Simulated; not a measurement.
NbP4Si2:
```xyz
7
Lattice="3.5338 0.0000 0.0000 -1.7669 3.0604 0.0000 0.0000 0.0000 45.0000" Properties=species:S:1:pos:R:3 pbc="T T F"
P      0.0000     2.0402    17.7838
Si     1.7669     1.0201    18.7778
P      1.7669     1.0201    21.0119
Nb     0.0000     0.0000    22.5000
P      1.7669     1.0201    23.9881
Si     1.7669     1.0201    26.2222
P      0.0000     2.0402    27.2162
```
The layer is periodic in x and y and isolated along z.

In-plane strain on the PBE-relaxed layer, atoms relaxed; the unnamed program at the PBE level (PAW). Strained cells keep their symmetry and size, so buckling under compression is not allowed; words on stability below refer to the unstrained layer.

| strain x / y (%) | ΔE (meV/atom) | tension xx (N/m) | tension yy (N/m) | thickness (Å) | work function (eV) |
|---|---|---|---|---|---|
| -4 / -4 | 36.8 | -9.04 | -9.04 | 9.71 | 5.32 |
| -2 / -2 | 9.5 | -5.06 | -5.06 | 9.55 | 5.32 |
| -1 / 0 | 1.0 | -2.03 | -0.43 | 9.46 | 5.37 |
| 0 / 0 | 0.0 | 0.00 | 0.00 | 9.43 | 5.38 |
| 1 / 0 | 0.9 | 1.92 | 0.44 | 9.41 | 5.40 |
| 2 / 2 | 9.1 | 4.56 | 4.56 | 9.33 | 5.46 |
| 4 / 4 | 35.4 | 8.61 | 8.61 | 9.24 | 5.53 |

Space group P-6m2 (MA2Z4 (prismatic core, outer Z over the empty site)-type). The layer was typed in or built on a layer type; whether it exists free-standing was not checked. The cell was relaxed with PBE under the symmetry of its start; whether a distortion lowers the energy is not shown. The workflow began spin-polarised and lost its moments. The strained cells were given no starting moments, so magnetism brought on by strain was not tested. The cell computed holds one Nb atom, so no antiferromagnetic order between Nb atoms was within reach.

Potentials: the later of the program's two PAW sets.
